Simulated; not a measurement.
Screening note. A window passes light between its electronic edge and the onset of multiphonon absorption; heavy ions push the second out, at a cost in hardness.

The reference row is ZnS. The long-wave limit is put at 2 times the highest longitudinal optical frequency, where two-phonon absorption ends; thick plates already absorb at somewhat shorter wavelengths.

Computed with a plane-wave PAW program. gap: HSE06, on its own or a semilocal cell; ω_LO: LDA, linear response at the zone centre; ε∞: LDA, linear response, mean over directions (which differ by under 30 %). Cells of the HSE06 gaps: the r²SCAN cell for TiO2 (Pbcn, oP12), polar orthorhombic HfO2; the PBEsol cell for FeS2; its own cell for ZnS.

Runs started from generated or typed cells of the structure named: FeS2 (for some of its values); ZnS; polar orthorhombic HfO2 (for some of its values). Over 15 meV/atom above the lowest phase of their formula at hand: polar orthorhombic HfO2 (21 meV/atom, r²SCAN). Known as high-pressure phases, here at zero pressure: TiO2 (Pbcn, oP12). Run without spin polarisation: FeS2. Spin–orbit coupling is left out unless named; in separate runs it moves the gap by polar orthorhombic HfO2 −0.05 eV (r²SCAN).

| crystal | E_g (eV) | ω_LO (cm⁻¹) | ε∞ |
|---|---|---|---|
| TiO2 (Pbcn, oP12) | 4.19 | 848 | 7.47 |
| FeS2 (Pnnm) | 2.07 | 496 | 20.1 |
| ZnS (zinc blende), reference | 3.28 | 348 | 6.18 |
| polar orthorhombic HfO2 (Pca2₁) | 6.08 | 792 | 5.15 |

The figures follow from the printed values by these rules: short edge = 1.2398 μm·eV/E_g; long limit = 10⁴/(2 ω_LO); octaves = log₂(long/short); Fresnel loss = ((n − 1)/(n + 1))², n = √ε∞.

Work out short-wave edge, long-wave limit, octaves and loss per surface for polar orthorhombic HfO2.


- short-wave edge: 1.2398/6.08 = 0.2039 μm
- long-wave limit: 10⁴/(2 × 792) = 6.313 μm
- octaves: log₂(6.313/0.2039) = 5.0
- loss per surface: 100 × ((√5.15 − 1)/(√5.15 + 1))² = 15.1 %

Rank all rows by long-wave limit, highest first.

The same steps for every row:

```csv
crystal,short-wave edge (μm),long-wave limit (μm),octaves,loss per surface (%)
"TiO2 (Pbcn, oP12)",0.2959,5.896,4.3,21.6
FeS2 (Pnnm),0.5989,10.08,4.1,40.4
"ZnS (zinc blende), reference",0.3780,14.37,5.2,18.2
polar orthorhombic HfO2 (Pca2₁),0.2039,6.313,5.0,15.1
```

By long-wave limit (highest first): ZnS (14.37 ± 0.43), FeS2 (10.08 ± 0.30), polar orthorhombic HfO2 (6.313 ± 0.19), TiO2 (Pbcn, oP12) (5.896 ± 0.18). The ± follows from allowances picked for this note (ω_LO 3 %), carried to first order and added in quadrature; ≈ joins neighbours closer than their two ± added in quadrature. On this figure 0 of 3 candidates do clearly better than the reference.

Stability in moist air and impurity bands are not computed, and an indirect edge absorbs weakly at first. ε∞ is the long-wavelength electronic value; dispersion raises indices towards the gap. HSE06 gaps come from coarse meshes and special points. For FeS2 HSE06 puts the gap far too high: real marcasite is opaque to visible light, so its window opens only in the infrared. Where several phases of a formula are at hand, those over 0.1 eV/atom above the lowest were not drawn (by r²SCAN where it compared them, else by the largest value; a layered or molecular lowest phase counts only with a dispersion term); other phases could lie lower still. Crystals of Pb, Bi, Tl or Hg, those whose gap spin–orbit coupling moves by over 0.3 eV, and those of Te, I or Sb with no such test at hand were not drawn. Rows were sampled with a lean to familiar crystals, related or not, whatever their agreement with measurement; tables with many equal figures were not kept. Limits of the draw: gap over 1.2 eV, no hydrogen; for ε, a gap over 0.5 eV at its level, values under 300, no layered crystals; no unfamiliar magnets, and cubic perovskites only if shown or known to be stable. As a rule kept out of such tables: 4f compounds, open-shell compounds run without a Hubbard term, cells found unstable in the tests at hand, cells close to a higher symmetry, and runs set to a pressure or over 12 % in volume from the crystal's fullest run.
